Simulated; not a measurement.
Input:

Input:
```yaml
crystal:
  lattice:
    - [5.1238126709, 0.0, 0.0]
    - [-2.5619063354, 4.4373519372, 0.0]
    - [0.0, 0.0, 4.046158298]
  atoms:
    - { symbol: Ca, position: [0.0, 0.0, 0.0] }
    - { symbol: Cu, position: [0.3333333333, 0.6666666667, 0.0] }
    - { symbol: Cu, position: [0.6666666667, 0.3333333333, 0.0] }
    - { symbol: Cu, position: [0.5, 0.0, 0.5] }
    - { symbol: Cu, position: [0.5, 0.5, 0.5] }
    - { symbol: Cu, position: [0.0, 0.5, 0.5] }
kpoints:
  mp_grid: { grid: [9, 9, 10] }
basis: { xc_grid: 2 }
hamiltonian:
  xc: pbe
  pseudopotentials: { kind: paw }
scf:
  occupations: { method: gaussian, width: 0.1 }
checkpoint: { read: metal.run }
output: { write_density: true, elf: true, volumetric_format: npy }
```

Output (shortened):

```
Pseudopotential: Ca, paw, valence charge 10
Pseudopotential: Cu, paw, valence charge 19
Functional definition: PBE
Crystal: 6 atoms, lattice volume = 91.994 Å³
Basis set: ecut = 420 eV, 1783 PW (Γ), exchange–correlation on 72×72×60 points (8 copies of the dense FFT grid, shifted against one another)
Bands: 63, of which v1, the nominal top of the filled ones, is band 53 counted from 1 (52 counted from 0)
Symmetry: 24 space group operations
Space group: P6/mmm (ITA 191), of the structure as read, at distance tolerance 4.5e-5 Å
k-points: 72 of 810
Stability of the state it starts from, as read at its close in the unpolarized treatment …
iter 1 solved again at ethr=3.90e-6 eV; its pass at ethr=3.10e-3 eV (dr2=4.10e-3 eV) is discarded
SCF iter   1: F=—  HF=-34943.522547 eV  |F-HF|=—  |Δ(HF+E_count)|=         —  Δρ=4.51e-7  dr2=1.56e-10  ethr=3.90e-6  ⟨swp⟩=2.0  Hψ=26115  notcnv=0
preconditioner: auto → LDOS
SCF iter   2: F=—  HF=-34943.522552 eV  |F-HF|=—  |Δ(HF+E_count)|=   5.70e-6  Δρ=4.55e-7  dr2=1.14e-10  ethr=1.00e-12  ⟨swp⟩=7.7  Hψ=21486  notcnv=0
SCF iter   3: F=-34943.522552 eV  HF=-34943.522552 eV  |F-HF|=3.64e-11  |Δ(HF+E_count)|=  1.46e-11  Δρ=2.75e-7  dr2=6.16e-11  ethr=1.00e-12  ⟨swp⟩=1.0  Hψ=9391  notcnv=0
SCF 1 converged in 3 iterations: F = -34943.522552 eV  dr2 = 6.16e-11
SCF converged after 3 iterations
Free energy (F): -34943.522552 eV
Harris-Foulkes:  -34943.522552 eV  (|F-HF|=3.64e-11)
Internal energy: -34943.510341 eV  (E = F + TS)
E sigma→0 (E₀):  -34943.516447 eV
Entropy (-TS):   -0.012211 eV (-2.035 meV/atom)
Fermi energy:    13.087601 eV
--- Per-component energies (eV) ---
  E_band       = -2239.796102
  E_kinetic    = 1777.669332
  E_local      = -25430.637540  (includes V_loc(G=0)·N_el)
  E_nonlocal   = 2008.026362
  E_hartree    = 11236.104730
  E_xc         = -584.394180
  E_vxc        = -748.065542  (∫ρ·V_xc dr)
  E_paw        = -9169.989271  (= ΣΔE_a)
  E_vpaw       = -2319.000841  (= ΣTr[D̂ρ^β])
  E_aug_tail   = 0.001496  (compensation charges beyond the density's cutoff)
  E_ewald      = -14780.291270
  E_smearing   = -0.012211  (= −TS)
  E_closure    =  0.000000  (closes the sum)
  Σ components = -34943.522552   (vs F -34943.522552, Δ=0.00e0)
  [band-id]    e_kinetic+e_local+e_nonlocal+2·e_hartree+e_vxc+e_vpaw+e_augmentation_tail = -2239.797274   (vs E_band -2239.796102, Δ=-1.17e-3)
--- Band table (eV; the first three rows and the last of 72) ---
  k-point 0: bands = ["-99.6171", "-99.6153", "-99.5687", "-99.5633", "-99.5633", "-57.0363", "-57.0018", "-56.9813", "-56.9813", "-56.9807", "-56.9807", "-56.9788", "-56.9446", "-56.9446", "-56.9356", "-56.9356", "-56.9181", "-56.9016", "-56.9002", …
  k-point 1: bands = ["-99.6170", "-99.6153", "-99.5688", "-99.5633", "-99.5633", "-57.0340", "-57.0083", "-56.9831", "-56.9831", "-56.9807", "-56.9807", "-56.9723", "-56.9421", "-56.9421", "-56.9360", "-56.9360", "-56.9205", "-56.9016", "-56.9003", …
  k-point 2: bands = ["-99.6167", "-99.6153", "-99.5691", "-99.5633", "-99.5633", "-57.0274", "-57.0190", "-56.9884", "-56.9884", "-56.9791", "-56.9791", "-56.9616", "-56.9371", "-56.9371", "-56.9368", "-56.9368", "-56.9272", "-56.9016", "-56.9008", …
  k-point 71: bands = ["-99.6156", "-99.6156", "-99.5666", "-99.5666", "-99.5633", "-57.0169", "-57.0169", "-56.9992", "-56.9894", "-56.9894", "-56.9739", "-56.9363", "-56.9363", "-56.9361", "-56.9361", "-56.9270", "-56.9266", "-56.9156", "-56.9109", …
```

Cost: about 16 core-seconds (a rough figure) on shared cores.

The first step of the workflow began from a Materials Project structure, measured or hypothetical; the Crystallography Open Database copy checked does not list it. Its standing as an ambient phase is unchecked. Symmetry was held in the PBE relaxation; of distortions, only those at the zone centre were tested. The run is not spin-polarised.

Potentials: the later of the program's two PAW sets.

The program is a plane-wave DFT code.
